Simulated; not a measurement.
TlBr:
```xyz
2
Lattice="3.9912 0.0000 0.0000 0.0000 3.9912 0.0000 0.0000 0.0000 3.9912" Properties=species:S:1:pos:R:3 pbc="T T T"
Tl     0.0000     0.0000     0.0000
Br     1.9956     1.9956     1.9956
```

Relaxed with r²SCAN+D4. Special points in fractions of this cell's reciprocal vectors: Γ (0.000, 0.000, 0.000); X (0.000, 0.500, 0.000); M (0.500, 0.500, 0.000); R (0.500, 0.500, 0.500).

Task: List the band energies nearest the valence-band maximum at these points for DFT-r²SCAN+D4 with spin–orbit coupling with PAW potentials.

Result: In eV from the valence-band maximum; about four levels below and three above (degenerate sets whole), none deeper than 8.9 eV; points with the same levels are listed once.

```tsv
k	below	above
Γ	-1.20 -1.20 -1.20 -1.20	6.05 6.05 7.54 7.54 7.54 7.54
X	-0.72 -0.72 0.00 0.00	2.09 2.09 5.59 5.59
M	-2.95 -2.95 -0.80 -0.80	4.54 4.54 5.52 5.52
R	-1.89 -1.89 -1.89 -1.89	1.62 1.62 2.85 2.85 2.85 2.85
```

Space group Pm-3m (CsCl type). The r²SCAN+D4 relaxation kept the symmetry of its start; phonons on a q-mesh show no instability.

Potentials: the later of the program's two PAW sets.
